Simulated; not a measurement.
**Stress against strain in Ru**

```yaml
crystal:
  lattice:
    - [2.70580, 0.00000, 0.00000]
    - [-1.35290, 2.34329, 0.00000]
    - [0.00000, 0.00000, 4.28190]
  atoms:
    - { symbol: Ru, position: [0.33333, 0.66667, 0.25000] }
    - { symbol: Ru, position: [0.66667, 0.33333, 0.75000] }
```

Atoms are numbered in the order listed.

The cell comes from COD entry 9017842, which wasn't checked; take it as a given geometry.

The calculation used DFT, PBEsol, all-electron LAPW, scalar-relativistic.

Sampling and basis: a Γ-centred 14×14×8 k mesh, Fermi–Dirac smearing of 0.03 eV, basis error target 0.5 meV/atom, no spin polarisation.

The strain is applied along the Cartesian axes of the cell as listed (the other components stay zero). Fractional coordinates are held (clamped ions).

σ is the change of stress from the unstrained cell, whose pressure is -6.27 GPa (positive in compression); in σ tension is positive, so slopes are stress–strain coefficients at that pressure. In a metal the k mesh adds noise.

Only quantities that a quadratic follows smoothly over the whole series are listed; rougher ones are left out.

```csv
εzz,σzz (GPa),σxx (GPa)
-0.0300,-22.19,-5.71
-0.0200,-14.21,-3.63
0.0000,0.00,0.00
0.0100,6.24,1.60
0.0200,12.05,3.03
0.0300,17.33,4.35
```

Problem. Fit the series and read off the stiffness at zero strain.

Solution. Least-squares fits y = p0 + p1 x + p2 x² to the rows give σzz (GPa): p1 = 658, p2 = -2700; σxx (GPa): p1 = 167, p2 = -760. So C33 = 658 GPa and C13 = 167 GPa, for these axes.

Problem. One run, at εzz = -0.0100, is withheld. Predict its row.

Solution. The fits give -6.87, -1.75; the run gave -6.79, -1.75.

Cost: 7 timed runs behind this (inputs of 2 atoms) took 26 to 49 s of wall time each (median 41 s), on one thread of Arm Neoverse V2 or Intel Xeon Platinum 8488C (Sapphire Rapids). Launch command: `dft run input.yaml --threads 1 --pin off --max-ram 3072MiB --backend cpu --events-out ev --progress --plain --runs-dir out`. The hosts were shared, and the program was a development build.
